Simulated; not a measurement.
Phonons of a relaxed structure of AlRu by density-functional perturbation theory (low response-accuracy setting, no LO–TO term) at Γ and zone-boundary points with q components 0 or ½ of the primitive reciprocal vectors. The numbers are results of PBE (plane waves to 420 eV, PAW, scalar-relativistic), not measurements. Γ-centred k-mesh 16×16×16, Fermi–Dirac smearing 0.05 eV. The values are rounded to 5 cm⁻¹; in metals and narrow-gap cells they move by 10 % and more with mesh and smearing.

```yaml
crystal:
  lattice:
    - [3.00370, 0.00000, 0.00000]
    - [0.00000, 3.00370, 0.00000]
    - [0.00000, 0.00000, 3.00370]
  atoms:
    - { symbol: Al, position: [0.00000, 0.00000, 0.00000] }
    - { symbol: Ru, position: [0.50000, 0.50000, 0.50000] }
```

Space group Pm-3m (No. 221), CsCl type.

Q: Is this structure dynamically stable at those wavevectors?

A: No instability shows at these points (nothing beyond 15i cm⁻¹, the threshold used here). Other wavevectors were not sampled, so this does not prove stability.

Q: Give the phonon wavenumbers.

A: 
```csv
q,wavenumbers (cm⁻¹; i marks imaginary)
Γ,"0 (×3), 310 (×3)"
"X (½, 0, 0)","155 (×2), 210, 285 (×2), 320"
"M (½, ½, 0)","100 (×2), 185, 270, 345 (×2)"
"R (½, ½, ½)","175 (×3), 330 (×3)"
```

No spin polarisation in the result.
